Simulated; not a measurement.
The relaxed structure here is a generated cell of AlRu: the first start was made by a random draw of sites in a space group, and the end was not matched to a known phase here, so it may be hypothetical.

One stationary structure of AlRu. Calculation: PBE (plane waves to 420 eV, PAW, scalar-relativistic).

```
CELL_PARAMETERS angstrom
      2.87234     0.00000     0.00000
     -1.43617     2.48752     0.00000
      0.00000     0.00000     7.93274
ATOMIC_POSITIONS crystal
  Al 0.00000 0.00000 0.00000
  Al 0.00000 0.00000 0.50000
  Ru 0.33333 0.66667 0.75000
  Ru 0.66667 0.33333 0.25000
```

Question: Find the space group and the Wyckoff positions (tolerance 0.01 Å).

Answer: Space group P6₃/mmc (No. 194); a = b = 2.8723 Å, c = 7.9327 Å, α = β = 90.00°, γ = 120.00°

| atom | site | symmetry | x | y | z |
|---|---|---|---|---|---|
| Al | 2a | -3m. | 0.0000 | 0.0000 | 0.0000 |
| Ru | 2d | -6m2 | 0.6667 | 0.3333 | 0.2500 |

The occupied sites are those of NiAs, but the cell is much longer along c for its width, and each atom has twelve near neighbours (six Al and six Ru), so it is not the NiAs type in its bonding.

Question: Give the shortest distances between elements (the closest pairs, up to four, under 3.6 Å).

Answer: Al–Ru 2.59 Å; Ru–Ru 2.87 Å; Al–Al 2.87 Å.

- Volume per atom = 14.17 Å³
- Band gap = no gap (metallic)
- Density of states at the Fermi level = about 0.85 states/eV/atom (0.05 eV Fermi–Dirac broadening, 19×19×6 k-mesh)

No spin polarisation in the result.

The run could not lose the symmetry of its start: the end is stationary, and may be a saddle point rather than a minimum.

All atoms sit on sites fixed by symmetry, so only the cell could relax.
